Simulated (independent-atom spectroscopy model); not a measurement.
## Electron backscattering and penetration of LiFe₂OF₃

Material: LiFe₂OF₃, density 3.755 g/cm³ (from a DFT-relaxed cell). Monte Carlo simulation with 6000 electron tracks, free-atom Dirac elastic cross sections and the Joy-Luo stopping power; no straggling, secondaries or channelling.

Beam tilt 0° from the normal.

```csv
beam (keV),backscatter coefficient,mean exit energy / beam energy,depth holding 99 % of tracks (nm),median deposition depth (nm),radius holding 90 % of exits (nm)
7,0.20,0.64,400,140,230
25,0.19,0.63,3500,1200,2100
30,0.20,0.63,4700,1700,2900
```

Run: 1.7 s of CPU time on 1 thread of Intel(R) Xeon(R) Processor @ 2.60GHz (shared host), peak memory 0.87 GiB.
